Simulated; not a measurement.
V$_{4}$GaS$_{8}$ (space group F-43m)

```
CELL_PARAMETERS angstrom
      0.00000     4.75432     4.75432
      4.75432     0.00000     4.75432
      4.75432     4.75432     0.00000
ATOMIC_POSITIONS crystal
  Ga 0.50000 0.50000 0.50000
  V  0.68837 0.10388 0.10388
  V  0.10388 0.10388 0.10388
  V  0.10388 0.10388 0.68837
  S  0.36243 0.91272 0.36243
  S  0.91272 0.36243 0.36243
  S  0.36243 0.36243 0.36243
  S  0.36243 0.36243 0.91272
  V  0.10388 0.68837 0.10388
  S  0.39157 0.86948 0.86948
  S  0.86948 0.86948 0.86948
  S  0.86948 0.86948 0.39157
  S  0.86948 0.39157 0.86948
```

The volume is varied about the relaxed value V₀ at fixed cell shape. The atoms relax within the cell's symmetry.

Level of theory: PBEsol (plane waves to 420 eV, PAW, scalar-relativistic). k mesh 7×7×7 (Γ-centred), Fermi-Dirac smearing 0.05 eV. Compression counts positive. The relaxation of V4GaS8 began in R3m and ended in this group. V4GaS8 is run without spin polarisation. V4GaS8 was relaxed with its symmetry unable to fall.

At one point of the scan the stress tensor (GPa) is:

```
    2.4      0.0      0.0
    0.0      2.4      0.0
    0.0      0.0      2.4
```

### Question
Which point is it?
(A) V/V₀ = 0.950
(B) V/V₀ = 0.925
(C) V/V₀ = 0.975
(D) V/V₀ = 0.900

### Answer
C, V/V₀ = 0.975

(Under strain, the slope of the energy per volume gives the stress and its curvature an elastic modulus.)
